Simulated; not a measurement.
Input file for the program:

Input:
```yaml
crystal:
  lattice:
    - [0.0, 3.0054480595, 3.0054480595]
    - [3.0054480595, 0.0, 3.0054480595]
    - [3.0054480595, 3.0054480595, 0.0]
  atoms:
    - { symbol: Al, position: [0.25, 0.25, 0.25] }
    - { symbol: Al, position: [0.75, 0.75, 0.75] }
    - { symbol: Au, position: [0.0, 0.0, 0.0] }
kpoints:
  mp_grid: { grid: [12, 12, 12] }
hamiltonian:
  xc: r2scan
  pseudopotentials: { paw: { folder: ./paw }, kind: paw }
scf:
  occupations: { method: gaussian, width: 0.1 }
relax:
  f_tol: 0.002
  max_steps: 60
  cell: { stress_tol: 0.015 }
output: { eigenvalues: true }
```

Output (shortened):

```
Pseudopotential: Al, paw, valence charge 3
Pseudopotential: Au, paw, valence charge 19
Functional definition: r2SCAN
Crystal: 3 atoms, lattice volume = 54.295 Å³
Basis set: ecut = 500 eV, 1411 PW (Γ), exchange–correlation on 128×128×128 points (64 copies of the dense FFT grid, shifted against one another)
Bands: 17, of which v1, the nominal top of the filled ones, is band 13 counted from 1 (12 counted from 0)
Symmetry: 48 space group operations
Space group: Fm-3m (ITA 225), of the structure as read, at distance tolerance 3.8e-5 Å
k-points: 72 of 1728
SCF iter   1: F=—  HF=-14249.159558 eV  |F-HF|=—  |Δ(HF+E_count)|=         —  Δρ=1.11e-1  dr2=9.03e0  dr2_τ=3.18e-1  ethr=3.10e-3  ⟨swp⟩=5.5  Hψ=6122  notcnv=0
preconditioner: auto → Kerker (q_TF=auto, 2.397 Å⁻¹)
SCF iter   2: F=—  HF=-14247.348383 eV  |F-HF|=—  |Δ(HF+E_count)|=    1.81e0  Δρ=3.02e-2  dr2=3.91e-1  dr2_τ=2.32e-1  ethr=3.10e-3  ⟨swp⟩=3.0  Hψ=3102  notcnv=0  defer=31
preconditioner: auto → none
SCF iter   3: F=—  HF=-14247.397887 eV  |F-HF|=—  |Δ(HF+E_count)|=   4.95e-2  Δρ=1.10e-2  dr2=3.46e-2  dr2_τ=2.21e-3  ethr=1.56e-3  ⟨swp⟩=2.0  Hψ=2105  notcnv=0  defer=30
SCF iter   4: F=—  HF=-14247.416875 eV  |F-HF|=—  |Δ(HF+E_count)|=   1.90e-2  Δρ=1.38e-3  dr2=1.47e-3  dr2_τ=5.54e-5  ethr=1.38e-4  ⟨swp⟩=2.0  Hψ=2382  notcnv=0  defer=30
SCF iter   5: F=—  HF=-14247.416654 eV  |F-HF|=—  |Δ(HF+E_count)|=   2.21e-4  Δρ=1.45e-4  dr2=7.57e-6  dr2_τ=5.19e-7  ethr=5.89e-6  ⟨swp⟩=2.2  Hψ=1690  notcnv=0  defer=30
SCF iter   6: F=—  HF=-14247.416665 eV  |F-HF|=—  |Δ(HF+E_count)|=   1.09e-5  Δρ=3.75e-5  dr2=1.20e-6  dr2_τ=9.43e-8  ethr=3.03e-8  ⟨swp⟩=2.0  Hψ=1808  notcnv=0  defer=30
SCF iter   7: F=-14247.416665 eV  HF=-14247.416665 eV  |F-HF|=3.73e-8  |Δ(HF+E_count)|=   2.21e-7  Δρ=7.59e-6  dr2=4.69e-8  dr2_τ=3.02e-9  ethr=4.00e-10  ⟨swp⟩=4.8  Hψ=5574  notcnv=0
SCF 1 converged in 7 iterations: F = -14247.416665 eV  dr2 = 4.69e-8
relax step   1: F+E_penalty+E_count = -14247.41666504 eV  Δ(F+E_penalty+E_count) = +0.000e0 eV  max|allowed force component| = 2.467e-17 eV/Å  Δτ_max = 0.0000 Å  P = -0.057 GPa  Ω = 54.295 Å³  (7 SCF iters, dr2 threshold 1.00e-7 eV, accepted)
Crystal: 3 atoms, lattice volume = 54.258 Å³
iter 1 solved again at ethr=1.41e-8 eV; its pass at ethr=3.10e-3 eV (dr2=3.53e-6 eV) is discarded
SCF iter   1: F=—  HF=-14247.416664 eV  |F-HF|=—  |Δ(HF+E_count)|=         —  Δρ=7.74e-5  dr2=4.81e-6  dr2_τ=1.16e-5  ethr=1.41e-8  ⟨swp⟩=2.0  Hψ=6962  notcnv=0
preconditioner: auto → Kerker (q_TF=auto, 2.398 Å⁻¹)
SCF iter   2: F=—  HF=-14247.416675 eV  |F-HF|=—  |Δ(HF+E_count)|=   1.08e-5  Δρ=3.29e-5  dr2=5.50e-7  dr2_τ=1.03e-7  ethr=1.41e-8  ⟨swp⟩=2.2  Hψ=1868  notcnv=0
SCF iter   3: F=—  HF=-14247.416675 eV  |F-HF|=—  |Δ(HF+E_count)|=   5.29e-8  Δρ=1.41e-5  dr2=8.12e-8  dr2_τ=7.93e-9  ethr=2.20e-9  ⟨swp⟩=1.8  Hψ=1672  notcnv=0
SCF iter   4: F=-14247.416675 eV  HF=-14247.416675 eV  |F-HF|=4.26e-10  |Δ(HF+E_count)|=   1.12e-8  Δρ=2.56e-6  dr2=5.21e-9  dr2_τ=5.37e-11  ethr=3.22e-11  ⟨swp⟩=3.0  Hψ=5000  notcnv=0
SCF 2 converged in 4 iterations: F = -14247.416675 eV  dr2 = 5.21e-9
relax step   2: F+E_penalty+E_count = -14247.41667506 eV  Δ(F+E_penalty+E_count) = -1.002e-5 eV  max|allowed force component| = 5.898e-17 eV/Å  Δτ_max = 0.0000 Å  P = +0.022 GPa  Ω = 54.258 Å³  energy of the carried Pulay correction = +6.085e-6 eV  (4 SCF …
Crystal: 3 atoms, lattice volume = 54.269 Å³
iter 1 solved again at ethr=1.42e-9 eV; its pass at ethr=3.10e-3 eV (dr2=3.55e-7 eV) is discarded
SCF iter   1: F=—  HF=-14247.416673 eV  |F-HF|=—  |Δ(HF+E_count)|=         —  Δρ=2.41e-5  dr2=4.75e-7  dr2_τ=9.04e-7  ethr=1.42e-9  ⟨swp⟩=2.0  Hψ=6958  notcnv=0
preconditioner: auto → Kerker (q_TF=auto, 2.398 Å⁻¹)
SCF iter   2: F=—  HF=-14247.416674 eV  |F-HF|=—  |Δ(HF+E_count)|=   8.01e-7  Δρ=8.87e-6  dr2=4.41e-8  dr2_τ=1.02e-8  ethr=1.42e-9  ⟨swp⟩=2.5  Hψ=1909  notcnv=0
SCF iter   3: F=—  HF=-14247.416674 eV  |F-HF|=—  |Δ(HF+E_count)|=   6.76e-9  Δρ=3.75e-6  dr2=5.46e-9  dr2_τ=6.16e-10  ethr=1.76e-10  ⟨swp⟩=2.0  Hψ=1765  notcnv=0
SCF iter   4: F=-14247.416674 eV  HF=-14247.416674 eV  |F-HF|=3.27e-11  |Δ(HF+E_count)|=  1.35e-10  Δρ=5.30e-7  dr2=8.72e-11  dr2_τ=5.37e-12  ethr=5.03e-12  ⟨swp⟩=4.4  Hψ=4170  notcnv=0
SCF 3 converged in 4 iterations: F = -14247.416674 eV  dr2 = 8.72e-11
relax step   3: F+E_penalty+E_count = -14247.41667406 eV  Δ(F+E_penalty+E_count) = +1.009e-6 eV  max|allowed force component| = 6.823e-17 eV/Å  Δτ_max = 0.0000 Å  P =  0.000 GPa  Ω = 54.269 Å³  energy of the carried Pulay correction = +4.362e-6 eV  (4 SCF …
Crystal: 3 atoms, lattice volume = 54.269 Å³
iter 1 solved again at ethr=1.42e-8 eV; its pass at ethr=3.10e-3 eV (dr2=3.54e-6 eV) is discarded
SCF iter   1: F=—  HF=-14247.416667 eV  |F-HF|=—  |Δ(HF+E_count)|=         —  Δρ=1.19e-6  dr2=1.67e-10  dr2_τ=6.07e-10  ethr=1.42e-8  ⟨swp⟩=4.5  Hψ=10351  notcnv=0
preconditioner: auto → Kerker (q_TF=auto, 2.398 Å⁻¹)
SCF iter   2: F=—  HF=-14247.416668 eV  |F-HF|=—  |Δ(HF+E_count)|=   1.20e-6  Δρ=6.26e-7  dr2=6.41e-11  dr2_τ=3.16e-11  ethr=1.00e-12  ⟨swp⟩=2.8  Hψ=2503  notcnv=0
SCF iter   3: F=—  HF=-14247.416668 eV  |F-HF|=—  |Δ(HF+E_count)|=  5.09e-11  Δρ=2.20e-7  dr2=1.01e-11  dr2_τ=3.83e-12  ethr=1.00e-12  ⟨swp⟩=1.0  Hψ=1224  notcnv=0
SCF iter   4: F=-14247.416668 eV  HF=-14247.416668 eV  |F-HF|=9.09e-12  |Δ(HF+E_count)|=  3.64e-12  Δρ=3.09e-8  dr2=5.33e-13  dr2_τ=1.17e-13  ethr=1.00e-12  ⟨swp⟩=5.7  Hψ=5402  notcnv=0
SCF 4 converged in 4 iterations: F = -14247.416668 eV  dr2 = 5.33e-13
relax step   4: F+E_penalty+E_count = -14247.41666813 eV  Δ(F+E_penalty+E_count) = +5.928e-6 eV  max|allowed force component| = 6.129e-17 eV/Å  Δτ_max = 0.0000 Å  P =  0.000 GPa  Ω = 54.269 Å³  stress off target by 1.23e-4 GPa  SCF on the basis re-selected at …
basis re-selected at this cell: Δ(F+E_penalty+E_count) = +5.928e-6 eV, ΔP =  0.000 GPa vs the last step
the relaxation is at rest under the 48 symmetry operations that the run kept from its start: a minimum is not shown …
SCF converged after 4 iterations
Stability not checked: this state was not tested for a lower state beside it, because too few of the mixer's solves of this state at the end of the SCF gave a …
Free energy (F): -14247.416668 eV
Harris-Foulkes:  -14247.416668 eV  (|F-HF|=9.09e-12)
Internal energy: -14247.412007 eV  (E = F + TS)
E sigma→0 (E₀):  -14247.414337 eV
Entropy (-TS):   -0.004662 eV (-1.554 meV/atom)
Fermi energy:    11.099747 eV
--- Per-component energies (eV) ---
  E_band       = -397.751251
  E_kinetic    = 622.151531
  E_local      = -2970.624776  (includes V_loc(G=0)·N_el)
  E_nonlocal   = 112.432853
  E_hartree    = 1292.420317
  E_xc         = -277.726412
  E_vxc        = -357.738035  (∫ρ·V_xc dr)
  E_paw        = -10701.531615  (= ΣΔE_a)
  E_vpaw       = -412.326997  (= ΣTr[D̂ρ^β])
  E_aug_tail   = 0.000010  (compensation charges beyond the density's cutoff)
  E_vtau       = 23.513536  (kinetic-family band-sum trace: ∫τ·v_τ [+ j·A + Jᵃ·Aᵃ] dr)
  E_ewald      = -2324.237250
  E_core_change = -0.296664  (= ΣΔE_core)
  E_smearing   = -0.004662  (= −TS)
  E_closure    = 0.000000  (closes the sum)
  Σ components = -14247.416668   (vs F -14247.416668, Δ=0.00e0)
  [band-id]    e_kinetic+e_local+e_nonlocal+2·e_hartree+e_vxc+e_vpaw+e_augmentation_tail+e_vtau = -397.751245   (vs E_band -397.751251, Δ=6.42e-6)
--- Forces (eV/Å), atoms counted from 1 ---
  atom   1  Al     0.00000000     0.00000000     0.00000000
  atom   2  Al     0.00000000     0.00000000     0.00000000
  atom   3  Au     0.00000000     0.00000000     0.00000000
  max |Σ_I F_I| component: 9.25e-18 eV/Å
--- Stress (GPa, compression-positive) ---
       -0.000123       0.000000       0.000000
        0.000000      -0.000123       0.000000
        0.000000       0.000000      -0.000123
  P = ⅓ Tr σ = -0.0001 GPa (-0.001 kbar)
--- Band table (eV; the first three rows and the last of 72) ---
  k-point 0: bands = ["-98.4577", "-49.1434", "-49.1434", "-49.1434", "0.0287", "4.1711", "4.1711", "4.1711", "5.1695", "5.1695", "13.9488", "14.1410", "14.1410", "14.1410", "15.2558", "15.2558", "15.2558"]
  k-point 1: bands = ["-98.4577", "-49.1435", "-49.1434", "-49.1434", "0.1247", "4.1419", "4.1960", "4.1960", "5.1644", "5.1644", "12.6699", "13.7505", "13.7505", "14.0381", "15.6760", "15.6760", "16.3075"]
  k-point 2: bands = ["-98.4577", "-49.1437", "-49.1434", "-49.1434", "0.4072", "4.0686", "4.2608", "4.2608", "5.1578", "5.1578", "10.7866", "13.1060", "13.1060", "14.1946", "16.0642", "16.0642", "16.6567"]
  k-point 71: bands = ["-98.4577", "-49.1442", "-49.1442", "-49.1439", "3.7551", "3.7551", "4.4709", "4.4946", "5.0388", "5.6225", "6.8966", "6.8966", "8.8083", "15.5661", "15.5661", "16.6909", "16.7820"]
--- Relaxed structure (3 steps of the walk, 3 accepted, 1 SCFs on fresh bases) ---
  F+E_penalty+E_count = -14247.41666813 eV   max|allowed force component| = 6.129e-17 eV/Å   (the final SCF, on the basis selected at the relaxed cell)
  cell:  # Å, volume = 54.2687 Å³
    - [0.0, 3.00496758431288, 3.00496758431288]
    - [3.00496758431288, 0.0, 3.00496758431288]
    - [3.00496758431288, 3.00496758431288, 0.0]
  atoms:
    - { symbol: Al, position: [0.25, 0.25, 0.25] }
    - { symbol: Al, position: [0.7499999999999999, 0.7499999999999999, 0.7499999999999999] }
    - { symbol: Au, position: [0.0, 0.0, 0.0] }
```

Cost: around 13 core-seconds (rough) on shared cores.

Symmetry was held in the r²SCAN relaxation. Spin–orbit coupling is left out wherever it is not named.

Potentials: the earlier of the program's two PAW sets. The files were generated under PBE; for other functionals the program regenerates the frozen cores, and for LDA and PBEsol the local potential too.

The program is a plane-wave DFT code.
